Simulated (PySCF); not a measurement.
## Cl3Ga (SMILES [Cl][Ga]([Cl])[Cl]): properties at several levels of theory

**Molecular properties.** Dipole moment: 0.00 D (M06-2X/def2-TZVPD, PySCF) [1]. Dipole moment: 0.00 D (PBE/def2-TZVPD, PySCF) [1]. Dipole moment: 0.00 D (PBE/def2-TZVPD, PySCF) [2]. Dipole moment: 0.00 D (r2SCAN/def2-TZVPD, PySCF) [2]. Highest occupied level: -10.85 eV (M06-2X/def2-TZVPD, PySCF) [1]. Highest occupied level: -8.08 eV (PBE/def2-TZVPD, PySCF) [1]. Highest occupied level: -8.08 eV (PBE/def2-TZVPD, PySCF) [2]. Highest occupied level: -8.43 eV (r2SCAN/def2-TZVPD, PySCF) [2]. Mean static polarisability: 66.9 bohr³ (M06-2X/def2-TZVPD, PySCF) [1]. Mean static polarisability: 72.7 bohr³ (PBE/def2-TZVPD, PySCF) [2]. Mean static polarisability: 72.0 bohr³ (PBE/def2-TZVPD, PySCF) [1]. Mean static polarisability: 69.9 bohr³ (r2SCAN/def2-TZVPD, PySCF) [2]. Orbital gap: 9.48 eV (M06-2X/def2-TZVPD, PySCF) [1]. Orbital gap: 4.98 eV (PBE/def2-TZVPD, PySCF) [1]. Orbital gap: 4.86 eV (PBE/def2-TZVPD, PySCF) [2]. Orbital gap: 5.50 eV (r2SCAN/def2-TZVPD, PySCF) [2].

[1] gas phase, geometry PBE0-D3(BJ)/def2-SVP. [2] gas phase, geometry B3LYP-D3(BJ)/def2-SVP.

Levels differ between rows, so values are not all on one footing.
